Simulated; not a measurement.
Mn₂B:
```
Mn2B
1.0
   -2.57398     2.57398     2.08624
    2.57398    -2.57398     2.08624
    2.57398     2.57398    -2.08624
Mn B
4 2
Direct
  0.66486   0.16486   0.82972
  0.16486   0.33514   0.50000
  0.33514   0.83514   0.17028
  0.83514   0.66486   0.50000
  0.25000   0.25000   0.00000
  0.75000   0.75000   0.00000
```
The run is spin-polarised; directions of the spins, atom by atom: ↑ ↑ ↑ ↑ ↓ ↓.

Relaxed with r²SCAN. Special points in fractions of this cell's reciprocal vectors: Γ (0.000, 0.000, 0.000); X (0.000, 0.000, 0.500); M (-0.500, 0.500, 0.500); Z (0.414, 0.414, -0.414); Z0 (-0.414, 0.586, 0.414); P (0.250, 0.250, 0.250); N (0.000, 0.500, 0.000).

Q: List the band energies nearest the Fermi level at these points for plane-wave PAW r²SCAN.

A: In eV from the Fermi level; about four levels below and three above (degenerate sets whole), none deeper than 8.9 eV; points with the same levels are listed once.

| k | below | above |
|---|---|---|
| Γ ↑ | -1.44 -1.44 -1.12 -0.38 -0.38 | 0.38 1.10 2.18 2.18 |
| X ↑ | -1.37 -1.05 -0.55 -0.22 | 0.12 0.35 1.47 |
| M ↑ | -1.83 -1.21 -1.21 -0.62 | 0.16 0.16 0.26 |
| Z ↑ | -1.45 -1.45 -1.43 -1.37 -0.90 | 0.16 0.21 0.21 |
| P ↑ | -0.15 -0.15 -0.13 -0.13 | 0.53 0.53 4.15 4.15 |
| N ↑ | -0.32 -0.32 -0.13 -0.13 | 0.40 0.40 2.87 2.87 |
| Γ ↓ | -2.35 -2.35 -2.20 -2.20 -1.71 | 0.38 0.80 0.92 |
| X ↓ | -2.40 -2.29 -1.90 -1.36 | 0.13 0.45 0.72 |
| M ↓ | -0.77 -0.50 -0.46 -0.46 | 0.68 1.12 1.41 1.41 |
| Z ↓ | -0.80 -0.38 -0.38 -0.07 | 0.34 0.95 0.95 |
| P ↓ | -1.61 -1.61 -0.73 -0.73 | 1.22 1.22 2.11 2.11 |
| N ↓ | -1.28 -1.28 -0.80 -0.80 | 1.24 1.24 1.98 1.98 |

Space group I4/mcm. The workflow started from an entry of the Crystallography Open Database (COD). Its standing as an ambient phase is unchecked. Symmetry was held in the r²SCAN relaxation; whether a distortion lowers the energy is not shown. The final state is ferromagnetic on manganese, with small opposed moments on boron; it is not a proven ground state. The program gave a warning on the electronic state, which may not be the lowest.

Potentials: the later of the program's two PAW sets.
